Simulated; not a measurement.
## SnTe (rock salt): frozen-phonon scan

Relaxed SnTe (rock salt):

```
SnTe
1.0
    0.00000     3.20458     3.20458
    3.20458     0.00000     3.20458
    3.20458     3.20458     0.00000
Te Sn
1 1
Cartesian
  0.00000   0.00000   0.00000
  3.20458   3.20458   3.20458
```

The atoms are displaced by Q × the pattern below (from a DFPT mode at Γ, largest move 1; Q in Å), at fixed cell. It is one choice among 3 degenerate patterns.

| atom | x | y | z |
|---|---|---|---|
| Te1 | 0.000 | 0.000 | -0.930 |
| Sn2 | 0.000 | 0.000 | 1.000 |

All values below come from PBE (plane waves to 420 eV, PAW, scalar-relativistic). k mesh 13×13×13 (Γ-centred), Fermi-Dirac smearing 0.05 eV. Energies are smeared free energies. Compression counts positive. SnTe was relaxed with its symmetry unable to fall. Spin-orbit coupling is left out, though Te is heavy. ΔE is measured from the undisplaced structure.

| Q (Å) | ΔE (meV/cell) | P (GPa) | −dE/dQ from forces (eV/Å) |
|---|---|---|---|
| -0.110 | 4.7 | 0.54 | 0.234 |
| -0.092 | 1.4 | 0.37 | 0.123 |
| -0.073 | -0.1 | 0.24 | 0.047 |
| -0.055 | -0.5 | 0.13 | 0.004 |
| -0.037 | -0.4 | 0.06 | -0.013 |
| -0.018 | -0.1 | 0.02 | -0.012 |
| 0.000 | 0.0 | 0.01 | 0.000 |
| 0.018 | -0.1 | 0.02 | 0.012 |
| 0.037 | -0.4 | 0.06 | 0.013 |
| 0.055 | -0.5 | 0.13 | -0.004 |
| 0.073 | -0.1 | 0.24 | -0.047 |
| 0.092 | 1.4 | 0.37 | -0.123 |
| 0.110 | 4.7 | 0.54 | -0.234 |

Summary:

- Energy at Q = 0.110 Å = 4.7 meV/cell
- Space group of the distorted cell = I4mm (No. 107), lowered from Fm-3m
- Symmetry of the curve = even: the same for both signs
- Harmonic wavenumber from the curvature (finite differences) = 29i cm⁻¹
- Wavenumber by perturbation theory (DFPT, on another k mesh) = 30i cm⁻¹

The 13 points together took roughly 3 core-minutes.

(For displaced atoms, the force is minus the slope of the energy, and its curvature is a force constant, which sets phonon frequencies.)
